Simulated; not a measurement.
According to PBEsol (plane waves, PAW), SrCd₂P₂ in the trigonal phase (P-3m1; Sr on 1a, Cd on 2d, P on 2d) relaxes to a = 4.309 Å, c = 7.185 Å. Its formation energy from the elements is -0.62 eV/atom, with no fitted shifts.

The Kohn–Sham gap is 0.78 eV (direct). The valence maximum lies at Γ and the conduction minimum at Γ. HSE06 on the same cell gives 1.64 eV. Gap from PBEsol with spin–orbit coupling: 0.76 eV. Electrons at the band edge weigh 0.080, 0.080, 0.13 mₑ (principal values).

The bulk modulus is 600 kbar. Perturbation theory gives ε∞ = 12.1 (xx = yy), 11.0 (zz). Born charges are Sr +2.69, Cd +1.92, P -3.27 e. Bader charges are Sr +1.37, Cd +0.44, P -1.13 e.

The first step of the workflow began from a Materials Project structure, measured or hypothetical; the Crystallography Open Database copy checked does not list it. Its standing as an ambient phase is unchecked. The PBEsol relaxation kept the symmetry of its start; whether a distortion lowers the energy is not shown. The references are the lowest solids computed at this level, not always the standard phases. Scalar-relativistic: spin–orbit coupling is off unless named, which matters more the heavier the elements.

Potentials: the later of the program's two PAW sets.
